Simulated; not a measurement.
SrFeO3:
```
CELL_PARAMETERS angstrom
      3.83017     0.00000     0.00000
      0.00000     3.83017     0.00000
      0.00000     0.00000     3.83017
ATOMIC_POSITIONS crystal
  Sr 0.00000 0.00000 0.00000
  Fe 0.50000 0.50000 0.50000
  O  0.00000 0.50000 0.50000
  O  0.50000 0.00000 0.50000
  O  0.50000 0.50000 0.00000
```
The run started spin-polarised and ended ferromagnetic.

Relaxed with r²SCAN. Special points in fractions of this cell's reciprocal vectors: Γ (0.000, 0.000, 0.000); X (0.000, 0.500, 0.000); M (0.500, 0.500, 0.000); R (0.500, 0.500, 0.500).

### Question
List the band energies nearest the Fermi level at these points for DFT-r²SCAN with PAW potentials.

### Answer
In eV from the Fermi level; about four levels below and three above (degenerate sets whole), none deeper than 8.9 eV; points with the same levels are listed once.

| k | below | above |
|---|---|---|
| Γ ↑ | -2.20 -2.20 -2.20 -1.35 -1.35 -1.35 | 5.61 5.61 6.85 |
| X ↑ | -1.88 -1.88 -1.48 -1.48 -0.05 | 7.57 7.89 8.55 |
| M ↑ | -1.85 -1.85 -1.79 -1.06 | 2.34 8.41 8.56 |
| R ↑ | -1.88 -1.88 -1.88 -0.98 -0.98 -0.98 | 2.35 2.35 7.30 7.30 7.30 |
| Γ ↓ | -1.03 -1.03 -1.03 -0.06 -0.06 -0.06 | 0.96 0.96 5.67 5.67 |
| X ↓ | -3.05 -3.05 -2.56 -1.57 -1.57 | 0.01 0.97 1.59 1.59 |
| M ↓ | -3.56 -3.56 -2.11 -2.11 -0.52 | 1.52 1.52 1.72 |
| R ↓ | -4.39 -4.39 -4.39 -0.43 -0.43 -0.43 | 1.93 1.93 1.93 |

Space group Pm-3m (cubic perovskite). The first step of the workflow began from a Materials Project structure, measured or hypothetical; the Crystallography Open Database copy checked does not list it. Its standing as an ambient phase is unchecked. The cell was relaxed with r²SCAN under the symmetry of its start; whether a distortion lowers the energy is not shown. Spin order of the final state: ferromagnetic, chosen from 4 collinear starts compared on coarse meshes (ties went to the first, and starts can fall back to one state), not a proven ground state. Other orbital occupations within this spin state were not tried. No Hubbard U is applied. For itinerant 3d metals, meta-GGAs of the SCAN family and hybrids are commonly reported to give too large moments. The compound may be a true metal, but semilocal functionals without U, or a wrong spin order, can also close a gap. Spin–orbit coupling is left out wherever it is not named.

Potentials: the later of the program's two PAW sets.
